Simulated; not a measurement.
According to plane-wave PAW PBE, CaGaSi in the hexagonal phase (P-6m2; Ca on 1e, Ga on 1b, Si on 1d) relaxes to a = 4.150 Å, c = 4.364 Å. Its formation energy from the elements is -0.45 eV/atom, with no fitted shifts.

Electronic character: metallic (no gap). Gap from PBE with spin–orbit coupling: none (metallic).

An equation-of-state fit gives a bulk modulus of 52.8 GPa. The relaxed-ion elastic constants in GPa are C11 = 142, C12 = 55.1, C13 = 18.2, C33 = 79.7, C44 = 35.6. The elastic constants imply a Debye temperature near 400 K. The highest mode at Γ lies at 371 cm^-1. Bader charges are Ca +1.31, Ga -0.47, Si -0.84 e.

The first step of the workflow began from a Materials Project structure, measured or hypothetical; the Crystallography Open Database copy checked does not list it. With Ga and Si taken as one species the cell has the higher symmetry P6/mmm, so it may be an ordered model of a mixed-site phase. Whether it is the stable phase at ambient conditions was not checked. The cell was relaxed with PBE under the symmetry of its start; of distortions, only those at the zone centre were tested, and some modes there are weakly imaginary. As this level gives no gap, shear constants depend on the k-mesh and smearing (Fermi–Dirac, 0.1 eV here). As this level gives no gap, phonon frequencies hold no LO–TO term and depend on the k-mesh and smearing (Fermi–Dirac, 0.1 eV here). The references are the lowest solids computed at this level, not always the standard phases. Spin–orbit coupling is left out wherever it is not named.

Potentials: the later of the program's two PAW sets.
